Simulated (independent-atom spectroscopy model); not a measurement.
# X-ray reflectivity of HfN / Ni / Si

Simulated: specular X-ray reflectivity by Parratt recursion with Névot-Croce roughness and Henke factors; no beam divergence or background; θ is the grazing angle of incidence, not 2θ. Photon energy 8047.8 eV; layers from the top.

```
layer  density (g/cm³)  thickness (nm)  roughness of its top (nm)
  HfN            12.06            1.71                       0.57
   Ni             7.96            3.47                       0.57
   Si             2.33       substrate                        0.5
```

(θ (°), log₁₀ R): (0.100, -0.01), (0.150, -0.02), (0.200, -0.04), (0.250, -0.16), (0.300, -0.29), (0.350, -0.43), (0.400, -0.58), (0.450, -0.75), (0.500, -0.93), (0.550, -1.13), (0.600, -1.35), (0.650, -1.59), (0.700, -1.86), (0.750, -2.16), (0.800, -2.48), (0.850, -2.79), (0.900, -2.98), (0.950, -2.99), (1.000, -2.93), (1.050, -2.86), (1.100, -2.83), (1.150, -2.83), (1.200, -2.85), (1.250, -2.91), (1.300, -2.99), (1.350, -3.09), (1.400, -3.21), (1.450, -3.36), (1.500, -3.54), (1.550, -3.75), (1.600, -3.99), (1.650, -4.27), (1.700, -4.58), (1.750, -4.85), (1.800, -4.96), (1.850, -4.90), (1.900, -4.80), (1.950, -4.73), (2.000, -4.70), (2.050, -4.71), (2.100, -4.75), (2.150, -4.82), (2.200, -4.93), (2.250, -5.06), (2.300, -5.22), (2.350, -5.43), (2.400, -5.69), (2.450, -6.02), (2.500, -6.47), (2.550, -7.25), (2.600, -8.38), (2.650, -7.13), (2.700, -6.73), (2.750, -6.53), (2.800, -6.44), (2.850, -6.42), (2.900, -6.43), (2.950, -6.49), (3.000, -6.58), (3.050, -6.71)

The reflectivity stays below one half from 0.35° on. Away from its ends the grid shows 3 minima deeper than 0.02 in log₁₀ R, and log₁₀ R is -6.7 at 3.05°.
